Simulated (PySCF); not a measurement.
A molecule has these computed properties:

```
Quantity                                                                                              Value
-----------------------------------------------------------------------------------------------  ----------
mean static polarisability (PBE/def2-TZVP, PySCF; gas phase, geometry B3LYP-D3(BJ)/def2-SVP)     65.5 bohr³
orbital gap (r2SCAN/def2-TZVP, PySCF; gas phase, geometry B3LYP-D3(BJ)/def2-SVP)                    3.17 eV
highest occupied level (PBE/def2-TZVP, PySCF; gas phase, geometry B3LYP-D3(BJ)/def2-SVP)           -5.47 eV
dipole moment (PBE/def2-TZVP, PySCF; gas phase, geometry B3LYP-D3(BJ)/def2-SVP)                      3.48 D
dipole moment (r2SCAN/def2-TZVP, PySCF; gas phase, geometry B3LYP-D3(BJ)/def2-SVP)                   3.62 D
orbital gap (PBE/def2-TZVP, PySCF; gas phase, geometry B3LYP-D3(BJ)/def2-SVP)                       2.73 eV
mean static polarisability (r2SCAN/def2-TZVP, PySCF; gas phase, geometry B3LYP-D3(BJ)/def2-SVP)  64.2 bohr³
highest occupied level (r2SCAN/def2-TZVP, PySCF; gas phase, geometry B3LYP-D3(BJ)/def2-SVP)        -5.76 eV
```

Question: Identify it.
A. C5H6O2 (SMILES O=C1C=CCOC1)
B. C4H9FSi (SMILES C[C@H]1C[C@@]1(F)[SiH3])
C. C5H6O2 (SMILES C#C[C@H](C)C(=O)O)
D. C2H6F2Si (SMILES C[SiH2]C(F)F)

Answer: A, C5H6O2 (SMILES O=C1C=CCOC1). The others differ: C2H6F2Si (SMILES C[SiH2]C(F)F) has orbital gap 6.59 eV (PBE/def2-TZVP, PySCF) and highest occupied level -6.92 eV (PBE/def2-TZVP, PySCF); C5H6O2 (SMILES C#C[C@H](C)C(=O)O) has orbital gap 5.09 eV (PBE/def2-TZVP, PySCF) and highest occupied level -6.38 eV (PBE/def2-TZVP, PySCF); C4H9FSi (SMILES C[C@H]1C[C@@]1(F)[SiH3]) has orbital gap 6.34 eV (PBE/def2-TZVP, PySCF; gas phase, geometry PBE-D3(BJ)/def2-SVP) and highest occupied level -6.53 eV (PBE/def2-TZVP, PySCF; gas phase, geometry PBE-D3(BJ)/def2-SVP).
